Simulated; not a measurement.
A starting guess for Y2N:

```
CELL_PARAMETERS angstrom
      5.02302     0.00000     0.00000
      0.00000     5.02302     0.00000
      0.00000     0.00000     7.66436
ATOMIC_POSITIONS crystal
  Y  0.00000 0.00000 0.00000
  Y  0.50000 0.50000 0.00000
  Y  0.50000 0.00000 0.27000
  Y  0.00000 0.50000 0.73000
  N  0.50000 0.00000 0.70000
  N  0.00000 0.50000 0.30000
```

Problem. What pressure and largest force component does r²SCAN+D4 (plane waves, PAW) find here?

Solution. -8.0 GPa and 4.53 eV/Å.

Problem. Cell and atoms are relaxed under the start's symmetry. What changes?

Solution. The volume shrinks by 24.2 % and the energy changes by -2752 meV/atom; space group P4/nmm. Structure at the end of this first relaxation, on a coarse k-mesh:
```
CELL_PARAMETERS angstrom
      4.55105     0.00000     0.00000
      0.00000     4.55105     0.00000
      0.00000     0.00000     7.07988
ATOMIC_POSITIONS crystal
  Y  0.00000 0.00000 0.00000
  Y  0.50000 0.50000 0.00000
  Y  0.50000 0.00000 0.60225
  Y  0.00000 0.50000 0.39775
  N  0.50000 0.00000 0.90738
  N  0.00000 0.50000 0.09262
```

The cell is a constructed one: a structure type filled with these elements; neither database checked (COD, Materials Project) lists it. Its standing as an ambient phase is unchecked. The cell was relaxed with r²SCAN+D4 under the symmetry of its start; whether a distortion lowers the energy is not shown. No spin polarisation was allowed.

Potentials: the later of the program's two PAW sets.
